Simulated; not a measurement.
Problem. ZnSe (wurtzite, space group No. 186) is relaxed with plane-wave PAW PBE. What lattice parameters of the conventional cell result?

Solution. a = 4.048 Å, c = 6.646 Å.

Problem. Is it a metal or does it have a gap at this level?

Solution. A gap of 1.19 eV, direct.

Space group P6_3mc (wurtzite). The workflow started from a Materials Project entry (that database holds measured and hypothetical structures alike); the Crystallography Open Database files this formula in space group No. 186, but the cells were not matched. It is not the phase usual at ambient conditions (space group No. 216). The cell was relaxed with PBE under the symmetry of its start; its stability against distortions is not shown here. Spin–orbit coupling is left out wherever it is not named.

Potentials: the later of the program's two PAW sets.
